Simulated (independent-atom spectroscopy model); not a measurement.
X-ray reflectivity of MgO / InP

Calculated: specular X-ray reflectivity by Parratt recursion with Névot-Croce roughness and Henke factors; no beam divergence or background; θ is the grazing angle of incidence, not 2θ. Photon energy 17479.3 eV; layers from the top.

| layer | density (g/cm³) | thickness (nm) | roughness of its top (nm) |
| --- | --- | --- | --- |
| MgO | 3.1 | 2.07 | 0.16 |
| InP | 4.81 | substrate | 0.18 |

(θ (°), log₁₀ R): (0.100, -0.01), (0.150, -0.79), (0.200, -1.71), (0.250, -2.28), (0.300, -2.75), (0.350, -3.16), (0.400, -3.53), (0.450, -3.86), (0.500, -4.12), (0.550, -4.28), (0.600, -4.35), (0.650, -4.38), (0.700, -4.41), (0.750, -4.44), (0.800, -4.48), (0.850, -4.53), (0.900, -4.59), (0.950, -4.67), (1.000, -4.77), (1.050, -4.87), (1.100, -4.99), (1.150, -5.13), (1.200, -5.27), (1.250, -5.44), (1.300, -5.61), (1.350, -5.80), (1.400, -5.98), (1.450, -6.13), (1.500, -6.22), (1.550, -6.24), (1.600, -6.23), (1.650, -6.20), (1.700, -6.17), (1.750, -6.15), (1.800, -6.15), (1.850, -6.17), (1.900, -6.20), (1.950, -6.25), (2.000, -6.32), (2.050, -6.40), (2.100, -6.49), (2.150, -6.61), (2.200, -6.73), (2.250, -6.87), (2.300, -7.03), (2.350, -7.18), (2.400, -7.32), (2.450, -7.42), (2.500, -7.47), (2.550, -7.48), (2.600, -7.46), (2.650, -7.43), (2.700, -7.41), (2.750, -7.40), (2.800, -7.41), (2.850, -7.43), (2.900, -7.47), (2.950, -7.52), (3.000, -7.59), (3.050, -7.67)

The reflectivity stays below one half from 0.15° on. Away from its ends the grid shows 2 minima deeper than 0.02 in log₁₀ R, and log₁₀ R is -7.7 at 3.05°.
